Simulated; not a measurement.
A starting guess for Hg:

```xyz
1
Lattice="2.9704 0.0000 0.0000 0.0000 2.9704 0.0000 0.0000 0.0000 2.9704" Properties=species:S:1:pos:R:3 pbc="T T T"
Hg     0.0000     0.0000     0.0000
```

Problem. What pressure does PBE in a plane-wave PAW code find here?

Solution. 3.2 GPa.

Problem. Cell and atoms are relaxed under the start's symmetry. What changes?

Solution. The volume grows by 14.1 % and the energy changes by -28 meV/atom; space group Pm-3m. Structure at the end of this first relaxation, on a coarse k-mesh:
```xyz
1
Lattice="3.1037 0.0000 0.0000 0.0000 3.1037 0.0000 0.0000 0.0000 3.1037" Properties=species:S:1:pos:R:3 pbc="T T T"
Hg     0.0000     0.0000     0.0000
```

The cell is a constructed one: a structure type filled with these elements; neither database checked (COD, Materials Project) lists it. It is not the usual solid phase (space group No. 166). The PBE relaxation kept the symmetry of its start; its stability against distortions is not shown here. The substance is a gas or liquid at ambient conditions. Scalar-relativistic: spin–orbit coupling is off unless named, which matters more the heavier the elements.

Potentials: the later of the program's two PAW sets.
